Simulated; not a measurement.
**Calculated with an electronic-structure code: YB, settings compared**

Input:

```yaml
crystal:
  lattice:
    - [0.0, 2.49859, 2.49859]
    - [2.49859, 0.0, 2.49859]
    - [2.49859, 2.49859, 0.0]
  atoms:
    - { symbol: "Y", position: [0.5, 0.5, 0.5] }
    - { symbol: B, position: [0.0, 0.0, 0.0] }
  symmetry: { tolerance: 0.0003 }
kpoints:
  mp_grid: { grid: [6, 6, 6], shift: [0, 0, 0] }
magnetization:
  spin_polarized: false
scf:
  occupations: { method: tetrahedron }
hamiltonian:
  pseudopotentials: { kind: paw }
  xc: pbe
basis:
  ecutwfc: 420
output:
  forces: true
  stress: true
  eigenvalues: true
  write_density: true
  write_potential: true
  elf: true
  volumetric_format: npy
```

Run with:

```bash
dft run input.yaml --threads 1 --pin off --max-ram 2560MiB --backend cpu --events-out ev --progress --plain --runs-dir out
```

Origin of the cell: a known structure type with other elements, at an estimated volume, so it need not be a known compound.

Output of this run (shortened):

```
Warning: output.forces, output.stress, relax.cell or npt_langevin: where a Kohn–Sham band that disperses or a degenerate level is filled in part under the method tetrahedron, the forces or th […]
Pseudopotentials: kind: paw
Pseudopotential: Y, paw, valence charge 11, recommended cutoff 420 eV (normal), Y.paw
Pseudopotential: B, paw, valence charge 3, recommended cutoff 420 eV (normal), B.paw
Functional definition: PBE
  exchange = pbe_x(kappa = kappa, mu = beta*pi^2/3)
  correlation = pbe_c(beta = beta)
Crystal: 2 atoms, lattice volume = 31.197 Å³
Basis set: ecut = 420 eV, 609 PW (Γ), exchange–correlation on 48×48×48 points (8 copies of the dense FFT grid, shifted against one another)
Bands: 11, of which v1, the nominal top of the filled ones, is band 7 counted from 1 (6 counted from 0)
Symmetry: 48 space group operations
Space group: Fm-3m (ITA 225), of the structure as read, at distance tolerance 9.4e-4 Å
[… 5 lines left out …]
Initial density: superposition of atomic densities (neutral atoms: chi_scale 0, normalization atom), corrected by the library's trained network
Functional: x = pbe(κ = 0.804, μ = 0.219515), c = pbe(β = 0.066725)
SCF iter   1: F=—  HF=-4003.484690 eV  Δρ=2.66e-3  dr2=2.49e-3
SCF iter   2: F=—  HF=-4003.484100 eV  Δρ=1.78e-3  dr2=9.53e-4  defer=1
SCF iter   3: F=—  HF=-4003.484286 eV  Δρ=5.79e-4  dr2=1.83e-4  defer=1
SCF iter   4: F=—  HF=-4003.483906 eV  Δρ=1.37e-4  dr2=3.65e-6  defer=1
SCF iter   5: F=—  HF=-4003.483932 eV  Δρ=3.04e-5  dr2=1.45e-7  defer=1
SCF iter   6: F=-4003.483930 eV  HF=-4003.483930 eV  Δρ=9.95e-6  dr2=3.15e-8
SCF 1 converged in 6 iterations: F = -4003.483930 eV  dr2 = 3.15e-8
SCF converged after 6 iterations
Stability not checked: this state was not tested for a lower state beside it, because cold or Methfessel-Paxton smearing, or corrected tetrahedra, fill the levels in a way that the test cannot read (fill_not_monotonic; […]
Free energy (F): -4003.483930 eV
Harris-Foulkes:  -4003.483930 eV  (|F-HF|=2.13e-8)
Internal energy: -4003.482808 eV  (E = F + TS)
E sigma→0 (E₀):  -4003.483930 eV
Entropy (-TS):   -0.001121 eV (-0.561 meV/atom)
Fermi energy:    11.200424 eV
--- Per-component energies (eV) ---
  E_band       = -60.907075
  E_kinetic    = 357.377998
  E_local      = -515.808258  (includes V_loc(G=0)·N_el)
  E_nonlocal   = 64.250991
  E_hartree    = 164.636659
  E_xc         = -207.165120
  E_vxc        = -239.526907  (∫ρ·V_xc dr)
  E_paw        = -2904.401587  (= ΣΔE_a)
  E_vpaw       = -56.469818  (= ΣTr[D̂ρ^β])
  E_aug_tail   = 0.000001  (compensation charges beyond the density's cutoff)
  E_ewald      = -962.373492
  E_smearing   = -0.001121  (= −TS)
  Σ components = -4003.483930   (vs F -4003.483930, Δ=0.00e0)
--- Forces (eV/Å), atoms counted from 1 ---
  atom   1  Y      0.000000    -0.000000    -0.000000
  atom   2  B     -0.000000     0.000000    -0.000000
  max |Σ_I F_I| component: 0.0 eV/Å
--- Stress (GPa, compression-positive) ---
       26.188965       0.000000       0.000000
       -0.000000      26.188965       0.000000
        0.000000       0.000000      26.188965
  P = ⅓ Tr σ = 26.1890 GPa (261.890 kbar)
```

The same input was run again with these changes:

1. `scf.mixing.preconditioner` default → ldos; `magnetization` { spin_polarized: false } → { spin_polarized: true } (starts: small); `basis.xc_grid` default → 4; typed moments: Y1 0.2, B2 0.2
2. `magnetization` { spin_polarized: false } → { spin_polarized: true } (starts: random); `scf.convergence.dr2_threshold` default → 0.0001; typed moments: Y1 -2, B2 -1
3. `scf.n_extra_bands` default → 32; `basis.ecutrho_ratio` default → 12
4. `scf.n_extra_bands` default → 0; `scf.occupations` { method: tetrahedron } → { method: fermi_dirac, width: 0.3 }; `scf.max_iter` default → 80

```
 run            end  SCF iterations  P (GPa)  max force component (eV/Å)  moment (μB)  ΔE(σ→0) (meV/atom)
base      converged               6    26.19                       0.000            –                   0
   1  input refused               0        –                           –            –                   –
   2      converged              14    26.37                       0.000         0.54                0.70
   3      converged               6    26.19                       0.000            –                0.00
   4  input refused               0        –                           –            –                   –
```

Energies are compared only where functional, datasets, charge and starting cell are the same.

Not properties of the system: run 2 (too coarse or loose: `scf.convergence.dr2_threshold` = 0.0001).

Caveats of the base run: forces and stress under tetrahedra may miss the slope of the energy; the given cell is far from equilibrium, with atoms too close or a volume far off; the k mesh is coarse if the cell is a metal.

Run 2: one start, so the magnetic state may not be the lowest; the SCF threshold is loose for forces.

The base run ran for 0.65 s on 1 thread of Intel(R) Xeon(R) Platinum 8375C CPU @ 2.90GHz (Ice Lake) (shared host), peak memory 0.32 GiB, from the program's own first density.
